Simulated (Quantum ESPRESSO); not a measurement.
```
CaBr2
1.0
    6.87620     0.00000     0.00000
    0.00000     6.87620     0.00000
    0.00000     0.00000     4.29227
Ca Br
2 4
Direct
  0.00000   0.00000   0.00000
  0.50000   0.50000   0.50000
  0.80125   0.19875   0.50000
  0.19875   0.80125   0.50000
  0.30125   0.30125   0.00000
  0.69875   0.69875   0.00000
```
The cell was made here from a computed Materials Project entry: strained by -2 % along the unique axis and by +1 % across it, atoms relaxed (PBE without dispersion, pw.x of a modified build of Quantum ESPRESSO, symmetry kept). The parent is CaBr2 in P4₂/mnm; whether this form has been observed was not checked. Stability against distortions was not tested.

A lattice sum over point charges, one formal value an element (Ca +2, Br -1), with no Sternheimer factor, costs far less than a self-consistent run. Taken along the main axis of each site's self-consistent tensor, it gives:

| site | V along that axis, point charges (a.u.) |
|---|---|
| Br (atoms 3, 4, 5, 6) | -0.030 |

### Question
How do the values of a PBE PAW density (pw.x of Quantum ESPRESSO, JTH datasets) with the all-electron reconstruction of Petrilli and co-workers compare?

### Answer
```
site  Vzz, PAW (a.u.)  PAW over point charges
----  ---------------  ----------------------
Br             -1.232                      41
```
  Cores are frozen. Against all-electron runs on small test molecules, this scheme's |Vzz| missed by −5 % on Br. Ca had no test against all-electron runs. Where η passes 0.9 the sign of Vzz means little.
